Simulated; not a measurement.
A starting guess for MgSe:

```yaml
crystal:
  lattice:
    - [0.00000, 2.67352, 2.67352]
    - [2.67352, 0.00000, 2.67352]
    - [2.67352, 2.67352, 0.00000]
  atoms:
    - { symbol: Se, position: [0.00000, 0.00000, 0.00000] }
    - { symbol: Mg, position: [0.50000, 0.50000, 0.50000] }
```

**Question.** What pressure does DFT-LDA with PAW potentials find here?

**Answer.** 1.8 GPa.

**Question.** Cell and atoms are relaxed under the start's symmetry. What changes?

**Answer.** The volume grows by 2.5 % and the energy changes by -3 meV/atom; space group Fm-3m. Structure at the end of this first relaxation, on an 8×8×8 k-mesh:
```yaml
crystal:
  lattice:
    - [0.00000, 2.69581, 2.69581]
    - [2.69581, 0.00000, 2.69581]
    - [2.69581, 2.69581, 0.00000]
  atoms:
    - { symbol: Se, position: [0.00000, 0.00000, 0.00000] }
    - { symbol: Mg, position: [0.50000, 0.50000, 0.50000] }
```

The cell was relaxed with LDA under the symmetry of its start.

Potentials: the later of the program's two PAW sets.
